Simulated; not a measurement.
Input:

Input:
```yaml
crystal:
  lattice:
    - [3.6208488908, 0.0, 0.0]
    - [0.0, 3.6208488908, 0.0]
    - [0.0, 0.0, 7.9477670723]
  atoms:
    - { symbol: Hf, position: [0.0, 0.5, 0.7263397314] }
    - { symbol: Hf, position: [0.5, 0.0, 0.2736602686] }
    - { symbol: Ge, position: [0.5, 0.5, 0.0] }
    - { symbol: Ge, position: [0.0, 0.0, 0.0] }
    - { symbol: S, position: [0.0, 0.5, 0.3801623685] }
    - { symbol: S, position: [0.5, 0.0, 0.6198376315] }
kpoints:
  mp_grid: { grid: [11, 11, 5] }
hamiltonian:
  xc: r2scan
  pseudopotentials: { kind: paw }
scf:
  occupations: { method: gaussian, width: 0.05 }
relax:
  f_tol: 0.01
  max_steps: 60
  cell: { stress_tol: 0.015 }
output: { eigenvalues: true }
```

Output (shortened):

```
Pseudopotential: Hf, paw, valence charge 26
Pseudopotential: Ge, paw, valence charge 14
Pseudopotential: S, paw, valence charge 6
Functional definition: r2SCAN
Crystal: 6 atoms, lattice volume = 104.200 Å³
Basis set: ecut = 500 eV, 2677 PW (Γ), exchange–correlation on 108×108×240 points (64 copies of the dense FFT grid, shifted against one another)
Bands: 56, of which v1, the nominal top of the filled ones, is band 46 counted from 1 (45 counted from 0)
Symmetry: 16 space group operations
Space group: P4/nmm (ITA 129), of the structure as read, at distance tolerance 4.7e-5 Å
k-points: 63 of 605
SCF iter   1: F=—  HF=-41890.580789 eV  |F-HF|=—  |Δ(HF+E_count)|=         —  Δρ=7.82e-3  dr2=3.95e-2  dr2_τ=8.77e-2  ethr=1.77e-3  ⟨swp⟩=6.3  Hψ=12125  notcnv=0
preconditioner: auto → Kerker (q_TF=auto, 2.672 Å⁻¹)
SCF iter   2: F=—  HF=-41890.686711 eV  |F-HF|=—  |Δ(HF+E_count)|=   1.06e-1  Δρ=4.15e-3  dr2=1.89e-2  dr2_τ=2.02e-3  ethr=4.29e-5  ⟨swp⟩=2.0  Hψ=7448  notcnv=0  defer=175
SCF iter   3: F=—  HF=-41890.686443 eV  |F-HF|=—  |Δ(HF+E_count)|=   2.68e-4  Δρ=3.01e-3  dr2=9.67e-3  dr2_τ=3.44e-4  ethr=2.06e-5  ⟨swp⟩=2.0  Hψ=4441  notcnv=0  defer=175
SCF iter   4: F=—  HF=-41890.688391 eV  |F-HF|=—  |Δ(HF+E_count)|=   1.95e-3  Δρ=6.77e-4  dr2=1.08e-3  dr2_τ=3.18e-5  ethr=1.05e-5  ⟨swp⟩=2.0  Hψ=6057  notcnv=0  defer=175
SCF iter   5: F=—  HF=-41890.687951 eV  |F-HF|=—  |Δ(HF+E_count)|=   4.40e-4  Δρ=3.66e-4  dr2=2.43e-4  dr2_τ=5.87e-6  ethr=1.18e-6  ⟨swp⟩=2.0  Hψ=5749  notcnv=0  defer=175
SCF iter   6: F=—  HF=-41890.687966 eV  |F-HF|=—  |Δ(HF+E_count)|=   1.50e-5  Δρ=1.47e-4  dr2=7.60e-5  dr2_τ=3.80e-6  ethr=2.64e-7  ⟨swp⟩=2.0  Hψ=5043  notcnv=0  defer=175
SCF iter   7: F=—  HF=-41890.687964 eV  |F-HF|=—  |Δ(HF+E_count)|=   2.04e-6  Δρ=5.34e-5  dr2=6.81e-6  dr2_τ=1.04e-7  ethr=8.27e-8  ⟨swp⟩=2.0  Hψ=3914  notcnv=0  defer=175
SCF iter   8: F=—  HF=-41890.687964 eV  |F-HF|=—  |Δ(HF+E_count)|=   3.87e-7  Δρ=1.48e-5  dr2=3.99e-7  dr2_τ=8.56e-9  ethr=7.40e-9  ⟨swp⟩=2.0  Hψ=6244  notcnv=0  defer=175
SCF iter   9: F=-41890.687964 eV  HF=-41890.687964 eV  |F-HF|=1.33e-8  |Δ(HF+E_count)|=   5.96e-8  Δρ=4.93e-6  dr2=4.18e-8  dr2_τ=4.48e-9  ethr=1.09e-10  ⟨swp⟩=8.2  Hψ=14549  notcnv=0
SCF 1 converged in 9 iterations: F = -41890.687964 eV  dr2 = 4.18e-8
relax step   1: F+E_penalty+E_count = -41890.68796411 eV  Δ(F+E_penalty+E_count) = +0.000e0 eV  max|allowed force component| = 1.386e-2 eV/Å  Δτ_max = 0.0000 Å  P = -0.001 GPa  Ω = 104.200 Å³  (9 SCF iters, dr2 threshold 1.00e-7 eV, accepted)
Crystal: 6 atoms, lattice volume = 104.182 Å³
iter 1 solved again at ethr=6.35e-8 eV; its pass at ethr=3.10e-3 eV (dr2=5.84e-5 eV) is discarded
SCF iter   1: F=—  HF=-41890.687541 eV  |F-HF|=—  |Δ(HF+E_count)|=         —  Δρ=2.66e-4  dr2=5.66e-5  dr2_τ=5.16e-4  ethr=6.35e-8  ⟨swp⟩=2.7  Hψ=14611  notcnv=0
preconditioner: auto → Kerker (q_TF=auto, 2.672 Å⁻¹)
SCF iter   2: F=—  HF=-41890.687823 eV  |F-HF|=—  |Δ(HF+E_count)|=   2.82e-4  Δρ=1.58e-4  dr2=2.60e-5  dr2_τ=3.00e-7  ethr=6.15e-8  ⟨swp⟩=2.0  Hψ=6428  notcnv=0
SCF iter   3: F=—  HF=-41890.687823 eV  |F-HF|=—  |Δ(HF+E_count)|=   4.33e-7  Δρ=3.82e-5  dr2=2.69e-6  dr2_τ=2.15e-7  ethr=2.82e-8  ⟨swp⟩=2.0  Hψ=4353  notcnv=0
SCF iter   4: F=—  HF=-41890.687827 eV  |F-HF|=—  |Δ(HF+E_count)|=   4.30e-6  Δρ=1.89e-5  dr2=6.42e-7  dr2_τ=2.35e-8  ethr=2.93e-9  ⟨swp⟩=2.0  Hψ=5141  notcnv=0
SCF iter   5: F=—  HF=-41890.687827 eV  |F-HF|=—  |Δ(HF+E_count)|=   1.35e-7  Δρ=1.10e-5  dr2=2.07e-7  dr2_τ=1.20e-8  ethr=6.97e-10  ⟨swp⟩=2.0  Hψ=6420  notcnv=0
SCF iter   6: F=—  HF=-41890.687827 eV  |F-HF|=—  |Δ(HF+E_count)|=   1.27e-7  Δρ=4.16e-6  dr2=3.45e-8  dr2_τ=8.80e-10  ethr=2.25e-10  ⟨swp⟩=2.0  Hψ=6428  notcnv=0
SCF iter   7: F=-41890.687827 eV  HF=-41890.687827 eV  |F-HF|=1.05e-8  |Δ(HF+E_count)|=   8.32e-9  Δρ=1.65e-6  dr2=8.43e-9  dr2_τ=1.27e-10  ethr=1.31e-11  ⟨swp⟩=4.0  Hψ=12479  notcnv=0
SCF 2 converged in 7 iterations: F = -41890.687827 eV  dr2 = 8.43e-9
relax step   2: F+E_penalty+E_count = -41890.68782730 eV  Δ(F+E_penalty+E_count) = +1.368e-4 eV  max|allowed force component| = 3.468e-2 eV/Å  Δτ_max = 0.0047 Å  P = +0.050 GPa  Ω = 104.182 Å³  energy of the carried Pulay correction = +3.769e-6 eV  (7 SCF …
Crystal: 6 atoms, lattice volume = 104.204 Å³
iter 1 solved again at ethr=2.93e-8 eV; its pass at ethr=3.10e-3 eV (dr2=2.69e-5 eV) is discarded
SCF iter   1: F=—  HF=-41890.687866 eV  |F-HF|=—  |Δ(HF+E_count)|=         —  Δρ=1.84e-4  dr2=2.58e-5  dr2_τ=2.15e-4  ethr=2.93e-8  ⟨swp⟩=2.7  Hψ=14706  notcnv=0
preconditioner: auto → Kerker (q_TF=auto, 2.672 Å⁻¹)
SCF iter   2: F=—  HF=-41890.687991 eV  |F-HF|=—  |Δ(HF+E_count)|=   1.25e-4  Δρ=1.10e-4  dr2=1.11e-5  dr2_τ=1.34e-7  ethr=2.80e-8  ⟨swp⟩=2.0  Hψ=6429  notcnv=0
SCF iter   3: F=—  HF=-41890.687985 eV  |F-HF|=—  |Δ(HF+E_count)|=   6.10e-6  Δρ=2.75e-5  dr2=1.15e-6  dr2_τ=1.10e-7  ethr=1.20e-8  ⟨swp⟩=2.0  Hψ=5356  notcnv=0
SCF iter   4: F=—  HF=-41890.687989 eV  |F-HF|=—  |Δ(HF+E_count)|=   3.93e-6  Δρ=1.31e-5  dr2=2.58e-7  dr2_τ=1.12e-8  ethr=1.25e-9  ⟨swp⟩=2.0  Hψ=5948  notcnv=0
SCF iter   5: F=—  HF=-41890.687989 eV  |F-HF|=—  |Δ(HF+E_count)|=   1.36e-8  Δρ=7.90e-6  dr2=9.81e-8  dr2_τ=4.08e-9  ethr=2.81e-10  ⟨swp⟩=2.0  Hψ=6405  notcnv=0
SCF iter   6: F=—  HF=-41890.687989 eV  |F-HF|=—  |Δ(HF+E_count)|=   1.20e-8  Δρ=2.89e-6  dr2=1.60e-8  dr2_τ=4.91e-10  ethr=1.07e-10  ⟨swp⟩=2.0  Hψ=6341  notcnv=0
SCF iter   7: F=—  HF=-41890.687989 eV  |F-HF|=—  |Δ(HF+E_count)|=  7.71e-10  Δρ=1.20e-6  dr2=4.45e-9  dr2_τ=4.69e-11  ethr=1.74e-11  ⟨swp⟩=2.0  Hψ=5924  notcnv=0
SCF iter   8: F=—  HF=-41890.687989 eV  |F-HF|=—  |Δ(HF+E_count)|=  8.73e-11  Δρ=4.67e-7  dr2=6.45e-10  dr2_τ=9.19e-12  ethr=4.83e-12  ⟨swp⟩=2.0  Hψ=6245  notcnv=0
SCF iter  11: F=-41890.687989 eV  HF=-41890.687989 eV  |F-HF|=1.46e-11  |Δ(HF+E_count)|=  1.46e-11  Δρ=1.91e-8  dr2=5.82e-13  dr2_τ=2.83e-14  ethr=1.00e-12  ⟨swp⟩=5.0  Hψ=13839  notcnv=0
SCF 3 converged in 11 iterations: F = -41890.687989 eV  dr2 = 5.82e-13
relax step   3: F+E_penalty+E_count = -41890.68798886 eV  Δ(F+E_penalty+E_count) = -2.475e-5 eV  max|allowed force component| = 1.598e-3 eV/Å  Δτ_max = 0.0014 Å  P = +0.002 GPa  Ω = 104.204 Å³  energy of the carried Pulay correction = -9.380e-7 eV  (11 SCF iters, accepted)
Crystal: 6 atoms, lattice volume = 104.204 Å³
iter 1 solved again at ethr=7.52e-8 eV; its pass at ethr=3.10e-3 eV (dr2=6.92e-5 eV) is discarded
SCF iter   1: F=—  HF=-41890.687989 eV  |F-HF|=—  |Δ(HF+E_count)|=         —  Δρ=5.91e-7  dr2=3.11e-10  dr2_τ=5.08e-11  ethr=7.52e-8  ⟨swp⟩=3.2  Hψ=22110  notcnv=0
preconditioner: auto → Kerker (q_TF=auto, 2.672 Å⁻¹)
SCF iter   2: F=—  HF=-41890.687988 eV  |F-HF|=—  |Δ(HF+E_count)|=   3.68e-7  Δρ=3.03e-7  dr2=8.37e-11  dr2_τ=3.13e-11  ethr=1.00e-12  ⟨swp⟩=3.9  Hψ=9563  notcnv=0
SCF iter   3: F=—  HF=-41890.687988 eV  |F-HF|=—  |Δ(HF+E_count)|=  7.28e-12  Δρ=1.97e-7  dr2=3.04e-11  dr2_τ=4.16e-12  ethr=1.00e-12  ⟨swp⟩=1.0  Hψ=3528  notcnv=0
SCF iter   4: F=—  HF=-41890.687988 eV  |F-HF|=—  |Δ(HF+E_count)|=  7.28e-12  Δρ=1.37e-7  dr2=1.51e-11  dr2_τ=1.72e-12  ethr=1.00e-12  ⟨swp⟩=1.0  Hψ=3528  notcnv=0
SCF iter   5: F=-41890.687988 eV  HF=-41890.687988 eV  |F-HF|=1.46e-11  |Δ(HF+E_count)|=  1.46e-11  Δρ=3.04e-8  dr2=7.81e-13  dr2_τ=8.53e-14  ethr=1.00e-12  ⟨swp⟩=4.0  Hψ=15468  notcnv=0
SCF 4 converged in 5 iterations: F = -41890.687988 eV  dr2 = 7.81e-13
relax step   4: F+E_penalty+E_count = -41890.68798814 eV  Δ(F+E_penalty+E_count) = +7.263e-7 eV  max|allowed force component| = 1.598e-3 eV/Å  Δτ_max = 0.0000 Å  P = +0.002 GPa  Ω = 104.204 Å³  stress off target by 1.24e-2 GPa  SCF on the basis re-selected at …
basis re-selected at this cell: Δ(F+E_penalty+E_count) = +7.263e-7 eV, ΔP = +0.000 GPa vs the last step
the relaxation is at rest under the 16 symmetry operations that the run kept from its start: a minimum is not shown …
SCF converged after 5 iterations
Stability not checked: this state was not tested for a lower state beside it, because too few of the mixer's solves of this state at the end of the SCF gave a …
Free energy (F): -41890.687988 eV
Harris-Foulkes:  -41890.687988 eV  (|F-HF|=1.46e-11)
Internal energy: -41890.686477 eV  (E = F + TS)
E sigma→0 (E₀):  -41890.687232 eV
Entropy (-TS):   -0.001511 eV (-0.252 meV/atom)
Fermi energy:    16.299525 eV
--- Per-component energies (eV) ---
  E_band       = -225.674631
  E_kinetic    = 1286.281304
  E_local      = -16355.906446  (includes V_loc(G=0)·N_el)
  E_nonlocal   = -1601.610486
  E_hartree    = 7563.282542
  E_xc         = -892.012337
  E_vxc        = -915.688576  (∫ρ·V_xc dr)
  E_paw        = -19187.805077  (= ΣΔE_a)
  E_vpaw       = 2189.851333  (= ΣTr[D̂ρ^β])
  E_aug_tail   = 0.000029  (compensation charges beyond the density's cutoff)
  E_vtau       = 44.833142  (kinetic-family band-sum trace: ∫τ·v_τ [+ j·A + Jᵃ·Aᵃ] dr)
  E_ewald      = -12701.167986
  E_core_change = -1.748021  (= ΣΔE_core)
  E_smearing   = -0.001511  (= −TS)
  E_closure    = 0.000000  (closes the sum)
  Σ components = -41890.687988   (vs F -41890.687988, Δ=0.00e0)
  [band-id]    e_kinetic+e_local+e_nonlocal+2·e_hartree+e_vxc+e_vpaw+e_augmentation_tail+e_vtau = -225.674615   (vs E_band -225.674631, Δ=1.60e-5)
--- Forces (eV/Å), atoms counted from 1 ---
  atom   1  Hf     0.00000000     0.00000000     0.00159816
  atom   2  Hf     0.00000000     0.00000000    -0.00159816
  atom   3  Ge     0.00000000     0.00000000     0.00000000
  atom   4  Ge     0.00000000     0.00000000     0.00000000
  atom   5  S      0.00000000     0.00000000    -0.00021193
  atom   6  S      0.00000000     0.00000000     0.00021193
  max |Σ_I F_I| component: 0.00e0 eV/Å
--- Stress (GPa, compression-positive) ---
       -0.003891       0.000000       0.000000
        0.000000      -0.003891       0.000000
        0.000000       0.000000       0.012386
  P = ⅓ Tr σ = 0.0015 GPa (0.015 kbar)
--- Band table (eV; the first three rows and the last of 63) ---
  k-point 0: bands = ["-48.7294", "-48.7290", "-16.7405", "-16.7072", "-16.7007", "-16.7007", "-16.6975", "-16.6975", "-9.3850", "-9.2505", "-9.1164", "-9.0818", "-9.0818", "-8.9698", "-8.9557", "-8.9557", "-8.9083", "-8.8482", "0.0366", "1.6304", "2.8100", …
  k-point 1: bands = ["-48.7294", "-48.7291", "-16.7383", "-16.7095", "-16.7008", "-16.7008", "-16.6974", "-16.6974", "-9.3850", "-9.2506", "-9.1163", "-9.0818", "-9.0818", "-8.9698", "-8.9557", "-8.9557", "-8.9083", "-8.8482", "0.0732", "1.5418", "2.8101", …
  k-point 2: bands = ["-48.7294", "-48.7291", "-16.7337", "-16.7141", "-16.7011", "-16.7011", "-16.6971", "-16.6971", "-9.3850", "-9.2506", "-9.1163", "-9.0818", "-9.0818", "-8.9698", "-8.9557", "-8.9557", "-8.9083", "-8.8482", "0.1398", "1.3993", "2.7998", …
  k-point 62: bands = ["-48.7225", "-48.7225", "-16.8096", "-16.8091", "-16.8058", "-16.8053", "-16.6951", "-16.6947", "-9.2344", "-9.2253", "-9.1002", "-9.0977", "-9.0852", "-9.0794", "-8.9463", "-8.9437", "-8.9109", "-8.9051", "1.6369", "1.6730", "2.8177", …
--- Relaxed structure (3 steps of the walk, 2 accepted, 1 SCFs on fresh bases) ---
  F+E_penalty+E_count = -41890.68798814 eV   max|allowed force component| = 1.598e-3 eV/Å   (the final SCF, on the basis selected at the relaxed cell)
  cell:  # Å, volume = 104.2039 Å³
    - [3.6210794113297755, 0.0, 0.0]
    - [0.0, 3.6210794113297755, 0.0]
    - [0.0, 0.0, 7.9470855801632405]
  atoms:
    - { symbol: Hf, position: [0.0, 0.5, 0.7264125313921084] }
    - { symbol: Hf, position: [0.5, 0.0, 0.27358746860789146] }
    - { symbol: Ge, position: [0.5, 0.5, 0.0] }
    - { symbol: Ge, position: [0.0, 0.0, 0.0] }
    - { symbol: S, position: [0.0, 0.5, 0.37999237216690207] }
    - { symbol: S, position: [0.5, 0.0, 0.6200076278330978] }
```

Cost: about 3 core-minutes (a rough figure) on shared cores.

The workflow started from a Materials Project entry (that database holds measured and hypothetical structures alike); the Crystallography Open Database files this formula in space group No. 129, but the cells were not matched. Its standing as an ambient phase is unchecked. The cell was relaxed with r²SCAN under the symmetry of its start; whether a distortion lowers the energy is not shown. The run is not spin-polarised. Spin–orbit coupling is left out wherever it is not named.

Potentials: the later of the program's two PAW sets.

The program is a plane-wave DFT code.
